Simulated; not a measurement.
An input:

Input:
```yaml
crystal:
  lattice:
    - [-3.5909265465, 3.5909265465, 2.0906149087]
    - [3.5909265465, -3.5909265465, 2.0906149087]
    - [3.5909265465, 3.5909265465, -2.0906149087]
  atoms:
    - { symbol: Mo, position: [0.0, 0.0, 0.0] }
    - { symbol: Be, position: [0.5, 0.5, 0.5] }
    - { symbol: Be, position: [0.0, 0.0, 0.5] }
    - { symbol: Be, position: [0.5, 0.0, 0.0] }
    - { symbol: Be, position: [0.0, 0.5, 0.0] }
    - { symbol: Be, position: [0.0, 0.3502910683, 0.3502910683] }
    - { symbol: Be, position: [0.0, 0.6497089317, 0.6497089317] }
    - { symbol: Be, position: [0.3502910683, 0.0, 0.3502910683] }
    - { symbol: Be, position: [0.6497089317, 0.0, 0.6497089317] }
    - { symbol: Be, position: [0.5, 0.2892598398, 0.7892598398] }
    - { symbol: Be, position: [0.5, 0.7107401602, 0.2107401602] }
    - { symbol: Be, position: [0.2892598398, 0.5, 0.7892598398] }
    - { symbol: Be, position: [0.7107401602, 0.5, 0.2107401602] }
kpoints:
  mp_grid: { grid: [8, 8, 8] }
  band_path:
    path:
      - [[0.0, 0.0, 0.0], [0.0, 0.0, 0.5], [-0.5, 0.5, 0.5], [0.0, 0.0, 0.0], [0.3347373839, 0.3347373839, -0.3347373839]]  # Γ-X-M-Γ-Z
      - [[-0.3347373839, 0.6652626161, 0.3347373839], [-0.5, 0.5, 0.5]]  # Z_0-M
      - [[0.0, 0.0, 0.5], [0.25, 0.25, 0.25], [0.0, 0.5, 0.0], [0.0, 0.0, 0.0]]  # X-P-N-Γ
    npoints: 9
basis: { xc_grid: 2 }
hamiltonian:
  xc: pbesol
  pseudopotentials: { paw: { folder: ./paw }, kind: paw_fr }
magnetization: { noncollinear: true, spin_orbit: true }
scf:
  n_extra_bands: 26
  convergence: { dr2_threshold: 0.0000000001 }
  occupations: { method: gaussian, width: 0.05 }
output: { eigenvalues: true }
```

Problem. How many symmetry operations and irreducible k-points will the run report?

Solution. 16 operations, 59 of 512 k-points.

Problem. With a cutoff of 420 eV, how many plane waves at Γ?

Solution. 2095.

It took about 2.9 core-minutes (a rough figure) on shared server cores.

Space group I4/mmm. The start of the workflow was typed in or built on a structure type; neither database checked (COD, Materials Project) lists it. Its standing as an ambient phase is unchecked. The cell was relaxed with PBEsol under the symmetry of its start; its stability against distortions is not shown here. The run is not spin-polarised.

Potentials: the earlier of the program's two PAW sets. The files were generated under PBE; for other functionals the program regenerates the frozen cores, and for LDA and PBEsol the local potential too.

The program is a plane-wave DFT code.
